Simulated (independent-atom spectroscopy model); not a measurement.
X-ray reflectivity of AlAs / C / Nb / Si

Model calculation of the specular X-ray reflectivity by Parratt recursion with Névot-Croce roughness and Henke factors; no beam divergence or background; θ is the grazing angle of incidence, not 2θ. Photon energy 8047.8 eV; layers from the top.

| layer | density (g/cm³) | thickness (nm) | roughness of its top (nm) |
| --- | --- | --- | --- |
| AlAs | 3.65 | 22.6 | 0.76 |
| C | 1.98 | 26 | 0.78 |
| Nb | 7.37 | 3.28 | 0.4 |
| Si | 2.33 | substrate | 0.57 |

(θ (°), log₁₀ R): (0.070, -0.01), (0.090, -0.01), (0.110, -0.01), (0.130, -0.01), (0.150, -0.02), (0.170, -0.02), (0.190, -0.03), (0.210, -0.04), (0.230, -0.22), (0.250, -0.08), (0.270, -0.21), (0.290, -1.24), (0.310, -0.53), (0.330, -1.15), (0.350, -0.93), (0.370, -0.68), (0.390, -1.01), (0.410, -2.10), (0.430, -1.16), (0.450, -1.10), (0.470, -1.51), (0.490, -1.54), (0.510, -1.24), (0.530, -1.35), (0.550, -1.94), (0.570, -1.96), (0.590, -1.54), (0.610, -1.58), (0.630, -1.93), (0.650, -1.99), (0.670, -1.77), (0.690, -1.85), (0.710, -2.31), (0.730, -2.42), (0.750, -2.02), (0.770, -1.99), (0.790, -2.26), (0.810, -2.55), (0.830, -2.36), (0.850, -2.32)

The reflectivity stays below one half from 0.29° on. Away from its ends the grid shows 9 minima deeper than 0.02 in log₁₀ R, and log₁₀ R is -2.3 at 0.85°.
